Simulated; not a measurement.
A plane-wave DFT run (scalar-relativistic PAW potentials unless the input names others): input and command.

```yaml
crystal:
  lattice:
    - [3.9232468859, 0.0, 0.0]
    - [0.0, 3.9232468859, 0.0]
    - [0.0, 0.0, 3.9232468859]
  atoms:
    - { symbol: Ta, position: [0.5, 0.5, 0.5017353441] }
    - { symbol: O, position: [0.0, 0.5, 0.5124896283], spin: 0.2 }
    - { symbol: O, position: [0.5, 0.5, -0.0446059106], spin: 0.2 }
    - { symbol: O, position: [0.5, 0.0, 0.5124896283], spin: 0.2 }
basis:
  ecutwfc: 420
kpoints:
  mp_grid: { grid: [12, 12, 12] }
hamiltonian:
  xc: lda+u
scf:
  occupations: { method: gaussian, width: 0.15 }
  max_iter: 80
output:
  forces: true
  eigenvalues: true
  stress: true
magnetization:
  spin_polarized: true
```

```bash
dft run input.yaml --threads 2 --pin off --max-ram 5120MiB --backend cpu --events-out ev --progress --plain --runs-dir out
```

Q: What is wrong with this input?

A: The program refuses it, because of an unknown functional (hamiltonian.xc: "pbesol" → "lda+u"). With the sound run's settings it is accepted.

Abridged log:
```
Error: YAML parse error: error: line 16 column 7: hamiltonian.xc: unknown variant `lda+u`, expected one of `lda`, `lda-pw`, `pw92`, `pbe`, `pbesol`, `rpbe`, `revpbe`, `blyp`, `pbe0`, `revpbe0`, `b3lyp`, `b3lyp5`, `hse06`, `wpbeh`, `hiss`, `lc_wpbe`, `cam_b3lyp`, `hf`, `r2scan`, `r2scanh`, `r2scan0`, `r2scan50`
  --> <input>:16:7
   |
14 |   mp_grid: { grid: [12, 12, 12] }
15 | hamiltonian:
16 |   xc: lda+u
   |       ^ hamiltonian.xc: unknown variant `lda+u`, expected one of `lda`, `lda-pw`, `pw92`, `pbe`, `pbesol`, `rpbe`, `revpbe`, `blyp`, `pbe0`, `revpbe0`, `b3lyp`, `b3lyp5`, `hse06`, `wpbeh`, `hiss`, `lc_wpbe`, `cam_b3lyp`, `hf`, `r2scan`, `r2scanh`, `r2scan0`, `r2scan50`
17 | scf:
18 |   occupations: { method: gaussian, width: 0.15 }
   |
```